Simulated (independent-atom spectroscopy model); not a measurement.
## Photoelectron survey of FeMoP

Material: FeMoP, density 8.512 g/cm³ (from a DFT-relaxed cell). Peak areas are calculated for a homogeneous solid (computed cross sections, dipole angular factors, TPP-2M paths, tabulated binding energies of the elements, no chemical shifts). The TPP-2M gap parameter is set to 0, which shortens the paths if the solid is an insulator. The tabulated P 2p energy lies about 5 eV above that of elemental phosphorus, near the values of phosphates. At this photon energy non-dipole terms are ignored and TPP-2M is extrapolated. Listed are full shells bound by more than 14 eV, with kinetic energy above 150 eV and area above 1 % of the strongest (a doublet is listed only if both partners pass the cuts on binding and kinetic energy, and then whole if its stronger partner passes 1 %); Auger lines and the 2s levels of N, O and F are left out, and shallow levels are bands in real solids.

Input settings:

```yaml
task: "xps"
elements: ["Fe", "Mo", "P"]
counts: [1, 1, 1]
density: 8.512   # g/cm^3
photon_energy: 2984.3   # eV
source_analyser_angle: 90   # deg
valence_electrons: 19
tpp_gap_parameter: 0.0   # eV
```

Conditions: photon energy 2984.3 eV, 90° between source and analyser.

```
binding energy (eV)  assignment  relative intensity
               35.5    Mo 4p3/2                 7.1
               37.6    Mo 4p1/2                 3.8
               52.7       Fe 3p                 9.0
               63.2       Mo 4s                 5.0
               91.3       Fe 3s                 7.4
              135.3     P 2p3/2                 2.5
              136.2     P 2p1/2                 1.3
              189.3        P 2s                 9.3
              227.9    Mo 3d5/2                18.9
              231.1    Mo 3d3/2                13.3
              394.0    Mo 3p3/2                45.7
              411.6    Mo 3p1/2                24.1
              506.3       Mo 3s                25.1
              706.8    Fe 2p3/2                42.0
              719.9    Fe 2p1/2                22.0
              844.6       Fe 2s                39.5
             2145.5        P 1s                63.2
             2520.0    Mo 2p3/2               100.0
             2625.0    Mo 2p1/2                44.5
```
